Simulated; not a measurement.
Si$_{3}$N$_{4}$:
```
Si3N4
1.0
    0.00000     3.87163     3.87163
    3.87163     0.00000     3.87163
    3.87163     3.87163     0.00000
Si N
6 8
Direct
  0.62500   0.62500   0.12500
  0.62500   0.12500   0.62500
  0.62500   0.62500   0.62500
  0.12500   0.62500   0.62500
  0.25000   0.25000   0.25000
  0.00000   0.00000   0.00000
  0.86755   0.86755   0.86755
  0.85265   0.38245   0.38245
  0.86755   0.86755   0.39735
  0.38245   0.85265   0.38245
  0.39735   0.86755   0.86755
  0.38245   0.38245   0.38245
  0.86755   0.39735   0.86755
  0.38245   0.38245   0.85265
```

Cartesian axes are those of the cell as given.

Question: Give the high-frequency dielectric tensor and the Born effective charge tensors of the independent atoms from DFPT, plane-wave PAW PBEsol.

Answer: 
ε∞:
```
5.31  0.00  0.00
0.00  5.31  0.00
0.00  0.00  5.31
```
Z* of atom 1 (Si), rows: field, columns: displacement, in e:
```
 3.67   0.16  -0.16
 0.16   3.67  -0.16
-0.16  -0.16   3.67
```
Z* of atom 5 (Si), rows: field, columns: displacement, in e:
```
3.60  0.00  0.00
0.00  3.60  0.00
0.00  0.00  3.60
```
Z* of atom 7 (N), rows: field, columns: displacement, in e:
```
-2.73  -0.23  -0.23
-0.23  -2.73  -0.23
-0.23  -0.23  -2.73
```

Space group Fd-3m (spinel, the high-pressure γ phase). The cell was relaxed with PBEsol under the symmetry of its start; phonons on a q-mesh show no instability.

Potentials: the earlier of the program's two PAW sets. The files were generated under PBE; for other functionals the program regenerates the frozen cores, and for LDA and PBEsol the local potential too.
